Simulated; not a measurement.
A starting guess for OsO2:

```xyz
6
Lattice="4.5003 0.0000 0.0000 0.0000 4.5003 0.0000 0.0000 0.0000 3.1839" Properties=species:S:1:pos:R:3 pbc="T T T"
Os     0.0000     0.0000     0.0000
Os     2.2502     2.2502     1.5919
O      1.3865     1.3865     0.0000
O      0.8636     3.6367     1.5919
O      3.1138     3.1138     0.0000
O      3.6367     0.8636     1.5919
```

### Question
What pressure and largest force component does PBEsol (plane waves, PAW) find here?

### Answer
-5.9 GPa and 0.03 eV/Å.

### Question
Cell and atoms are relaxed under the start's symmetry. What changes?

### Answer
The volume shrinks by 2.1 % and the energy changes by -5 meV/atom; space group P4_2/mnm. Structure at the end of this first relaxation, on a coarse k-mesh:
```xyz
6
Lattice="4.4525 0.0000 0.0000 0.0000 4.4525 0.0000 0.0000 0.0000 3.1832" Properties=species:S:1:pos:R:3 pbc="T T T"
Os     0.0000     0.0000     0.0000
Os     2.2262     2.2262     1.5916
O      1.3756     1.3756     0.0000
O      0.8506     3.6019     1.5916
O      3.0769     3.0769     0.0000
O      3.6019     0.8506     1.5916
```

The workflow started from an entry of the Crystallography Open Database (COD). Its standing as an ambient phase is unchecked. Symmetry was held in the PBEsol relaxation; its stability against distortions is not shown here. The run is not spin-polarised. Spin–orbit coupling is left out wherever it is not named.

Potentials: the later of the program's two PAW sets.
